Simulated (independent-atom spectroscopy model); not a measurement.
X-ray reflectivity of CuO / Ni / BaTiO₃ / MgF₂ / GaN

Simulated: specular X-ray reflectivity by Parratt recursion with Névot-Croce roughness and Henke factors; no beam divergence or background; θ is the grazing angle of incidence, not 2θ. Photon energy 10000 eV; layers from the top.

| layer | density (g/cm³) | thickness (nm) | roughness of its top (nm) |
| --- | --- | --- | --- |
| CuO | 5.8 | 11.9 | 0.26 |
| Ni | 8.78 | 7.92 | 0.34 |
| BaTiO₃ | 5.15 | 44.3 | 0.81 |
| MgF₂ | 2.93 | 27.5 | 0.74 |
| GaN | 6.15 | substrate | 0.65 |

```
θ (°)  log₁₀ R
 0.06    -0.02
 0.07    -0.02
 0.08    -0.03
 0.09    -0.03
  0.1    -0.03
 0.11    -0.04
 0.12    -0.04
 0.13    -0.04
 0.14    -0.05
 0.15    -0.05
 0.16    -0.06
 0.17    -0.06
 0.18    -0.07
 0.19    -0.08
  0.2    -0.09
 0.21    -0.10
 0.22    -0.11
 0.23    -0.12
 0.24    -0.14
 0.25    -0.16
 0.26    -0.20
 0.27    -0.24
 0.28    -0.32
 0.29    -0.40
  0.3    -0.57
 0.31    -0.86
 0.32    -1.30
 0.33    -2.13
 0.34    -1.82
 0.35    -1.25
 0.36    -0.95
 0.37    -0.94
 0.38    -0.97
 0.39    -0.88
  0.4    -0.89
 0.41    -1.04
 0.42    -1.15
 0.43    -1.25
 0.44    -1.48
 0.45    -1.71
 0.46    -1.82
 0.47    -2.27
 0.48    -4.13
 0.49    -2.60
  0.5    -2.73
 0.51    -3.09
 0.52    -2.36
 0.53    -2.23
 0.54    -2.40
 0.55    -2.40
 0.56    -2.39
 0.57    -2.71
 0.58    -2.75
 0.59    -2.45
  0.6    -2.60
 0.61    -3.08
 0.62    -2.53
 0.63    -2.26
 0.64    -2.34
 0.65    -2.42
```

The reflectivity stays below one half from 0.28° on. Away from its ends the grid shows 6 minima deeper than 0.02 in log₁₀ R, and log₁₀ R is -2.4 at 0.65°. Above the critical angle this step would barely resolve the fastest fringes.
